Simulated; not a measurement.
Values for one crystal, relaxed and computed with DFT-HSE06 with PAW potentials; other levels are named.

| Quantity | Value |
|---|---|
| Volume per atom | 26.10 Å³ |
| Band gap | 1.50 eV (indirect) |
| Valence-band maximum | at Γ |
| Smallest direct gap on the standard path | 2.77 eV |
| Conduction-band minimum | at K (2 equivalent valleys) |
| Bulk modulus (Birch–Murnaghan fit) | 50.6 GPa |
| Gap with spin–orbit coupling | 1.24 eV (at the special points and the edges found without it) |

**Question.** Which of these materials gives this?
(A) MgTe, NiAs type
(B) KMgF3, cubic perovskite
(C) Mg2Ge, anti-fluorite
(D) PbS, NiAs type

**Answer.** A, MgTe, NiAs type

Space group P6_3/mmc (NiAs type). A made-up cell: these elements were put on the sites of a structure type; the Crystallography Open Database copy checked does not list it. COD files the formula under space group No. 186. Whether it is the stable phase at ambient conditions was not checked. The HSE06 relaxation kept the symmetry of its start; whether a distortion lowers the energy is not shown. The hybrid was solved on a coarse mesh, the path and, where they were found, the r²SCAN edge points; its band edges are the extreme levels among these. Spin–orbit coupling is left out wherever it is not named.

Potentials: the later of the program's two PAW sets.
